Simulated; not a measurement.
SrGa2:
```xyz
3
Lattice="4.3170 0.0000 0.0000 -2.1585 3.7386 0.0000 0.0000 0.0000 4.7752" Properties=species:S:1:pos:R:3 pbc="T T T"
Sr     0.0000     0.0000     0.0000
Ga     0.0000     2.4924     2.3876
Ga     2.1585     1.2462     2.3876
```

Relaxed with r²SCAN. Special points in fractions of this cell's reciprocal vectors: Γ (0.000, 0.000, 0.000); M (0.500, 0.000, 0.000); K (0.333, 0.333, 0.000); A (0.000, 0.000, 0.500); L (0.500, 0.000, 0.500); H (0.333, 0.333, 0.500).

**Question.** List the band energies nearest the Fermi level at these points for DFT-r²SCAN with PAW potentials.

**Answer.** In eV from the Fermi level; about four levels below and three above (degenerate sets whole), none deeper than 8.9 eV; points with the same levels are listed once.

| k | below | above |
|---|---|---|
| Γ | -0.78 | 0.28 0.28 0.80 |
| M | -6.97 -5.80 -0.82 -0.37 | 0.65 2.74 3.89 |
| K | -6.11 -6.11 -3.14 | 0.60 0.60 3.42 3.42 |
| A | -8.64 -3.56 | 0.98 0.98 2.00 |
| L | -5.19 -1.24 -0.85 -0.63 | 2.39 4.86 6.06 |
| H | -6.14 -6.14 -2.33 -0.46 -0.46 | 3.80 5.38 5.38 |

Space group P6/mmm. The first step of the workflow began from a Materials Project structure, measured or hypothetical; the Crystallography Open Database copy checked does not list it. Its standing as an ambient phase is unchecked. Symmetry was held in the r²SCAN relaxation; its stability against distortions is not shown here. Scalar-relativistic: spin–orbit coupling is off unless named, which matters more the heavier the elements.

Potentials: the later of the program's two PAW sets.
